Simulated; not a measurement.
**CsCaH$_{3}$: a vibration from a frozen displacement**

Method: DFT PBE, scalar-relativistic, plane waves, PAW. The runs took a 420 eV cutoff, a Γ-centred 6×6×6 mesh and Gaussian smearing (0.05 eV). Spin–orbit coupling is left out, which matters for the heavy elements here. No spin polarisation. Energies are free energies at this smearing, counted from the undisturbed cell; pressure is positive in compression.

The starting cell (as given, not relaxed at this level; it stands at 0.0 GPa, and it needn't be the usual structure):

```xyz
5
Lattice="4.6212 0.0000 0.0000 0.0000 4.6212 0.0000 0.0000 0.0000 4.6212" Properties=species:S:1:pos:R:3 pbc="T T T"
Cs    0.0000    0.0000    0.0000
Ca    2.3106    2.3106    2.3106
H     2.3106    0.0000    2.3106
H     0.0000    2.3106    2.3106
H     2.3106    2.3106    0.0000
```

Every Ca atom is moved by x along the Cartesian unit vector (0.000, 0.000, 1.000); the cell and all other atoms stay fixed. The cell's volume is 98.69 Å³; the moved atoms weigh 40.078 u together and the others 135.929 u. Some rows repeat others by symmetry and weren't run.

| x (Å) | ΔE (meV/cell) | total force on the moved atoms along the move (eV/Å) | pressure (GPa) |
| --- | --- | --- | --- |
| -0.5000 | 689.40 | 3.3781 | 1.8505 |
| -0.4375 | 500.17 | 2.6967 | 1.3962 |
| -0.3750 | 350.08 | 2.1227 | 1.0170 |
| -0.3125 | 232.99 | 1.6378 | 0.7068 |
| -0.2500 | 143.85 | 1.2254 | 0.4603 |
| -0.1875 | 78.63 | 0.8700 | 0.2731 |
| -0.1250 | 34.22 | 0.5568 | 0.1419 |
| -0.0625 | 8.45 | 0.2715 | 0.0641 |
| 0.0000 | 0.00 | 0.0000 | 0.0384 |
| 0.0625 | 8.45 | -0.2715 | 0.0641 |
| 0.1250 | 34.22 | -0.5568 | 0.1419 |
| 0.1875 | 78.63 | -0.8700 | 0.2731 |
| 0.2500 | 143.85 | -1.2254 | 0.4603 |
| 0.3125 | 232.99 | -1.6378 | 0.7068 |
| 0.3750 | 350.08 | -2.1227 | 1.0170 |
| 0.4375 | 500.17 | -2.6967 | 1.3962 |
| 0.5000 | 689.40 | -3.3781 | 1.8505 |

Question: What frequency belongs to this motion?

Answer: The force constant is k = −dF/dx = 4.344 eV/Å², from the parabola through x = -0.0625, 0 and 0.0625. In every cell the moved atoms swing against the rest, so the mass is μ = m₁m₂/(m₁ + m₂) = 30.952 u, and ν̃ = 521.5 cm⁻¹ × √(|k|/μ) = 195 cm⁻¹. The pattern needn't be a normal mode: ν̃² is then a weighted mean of the squared nonzero frequencies at the zone centre of this cell, taken without macroscopic field, so it lies between the lowest and the highest of them.

Question: How far does the harmonic law reach?

Answer: At x = -0.500 Å, kx²/2 = 543.00 meV against the computed 689.40 meV (+27.0 %): the well stiffens in this direction at large amplitude.

Question: The pressure changes with x². What does that say about the frequency under compression?

Answer: With E = k(V)x²/2, k ∝ V^(−2γ) and x scaling with the cell as V^(1/3), P − P0 = −∂E/∂V = (2γ − 2/3) ΔE/V. At x = 0.1250 Å, V(P − P0) = 98.69 × 0.10353 / 160.2 eV = 63.77 meV and ΔE = 34.22 meV, so γ = 1/3 + V(P − P0)/(2ΔE) = 1.27. This is the Grüneisen parameter of the motion under uniform scaling of the cell: shrinking the cell evenly by 1 % in volume raises the frequency by about 1.27 %.

Run times: 9 of the runs behind this (PBE single point; inputs of 5 atoms) needed 0.95 to 2.4 s of wall time each (median 2.2 s), on one thread (processor not recorded). Launch command: `dft run input.yaml --threads 1 --pin off --max-ram 1228MiB --backend cpu --events-out ev --progress --plain --runs-dir out`. The program was a development build.
